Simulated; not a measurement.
# Which functional gave which column?

SrTiO₃ in space group Pm-3m was relaxed by PAW and its Kohn-Sham band edges (generalised Kohn-Sham for r²SCAN; the gap between refined extrema, the direct gap on the fine mesh) computed by all-electron LAPW, scalar-relativistic, once under each of LDA, PBEsol, r²SCAN.

```
                     quantity            A            B            C
             volume (Å³/atom)        11.93        11.45        11.78
                         cell  a = 3.907 Å  a = 3.854 Å  a = 3.891 Å
                          gap      2.25 eV      1.85 eV      1.85 eV
             least direct gap      2.62 eV      2.17 eV      2.19 eV
ε∞ without local fields (PAW)         5.62         6.50         6.46
```

Q: Which column belongs to which functional?

A: A is r²SCAN, B is LDA, C is PBEsol. The volumes rise from LDA over PBEsol to r²SCAN here. LDA's overbinding makes it the smallest as a rule; the order of the other two is common but has exceptions.

Settings: (A) k mesh 6×6×6, fixed occupations, basis error target 1 meV/atom. (B) k mesh 6×6×6, fixed occupations, basis error target 1 meV/atom. (C) k mesh 6×6×6, fixed occupations, basis error target 1 meV/atom.

Caveats: no spin-orbit coupling on heavy atoms; semilocal gaps are low, and light masses and ε∞ follow the gap; cubic perovskites of this kind tilt or polarise below some temperature, which these cells can't show.

Timing: 9 timed runs behind this (inputs of 5 atoms) took 17 s to 1.9 min of wall time each (median 50 s), on 2 threads of various Arm Neoverse processors. For example: LDA band structure (2 runs), 17 to 50 s each; PBEsol band structure (2 runs), 36 to 65 s each; r2SCAN band structure (2 runs), 65 s to 1.9 min each. Each time covers all that its run computed. The hosts were shared with other jobs. The program was a development build.
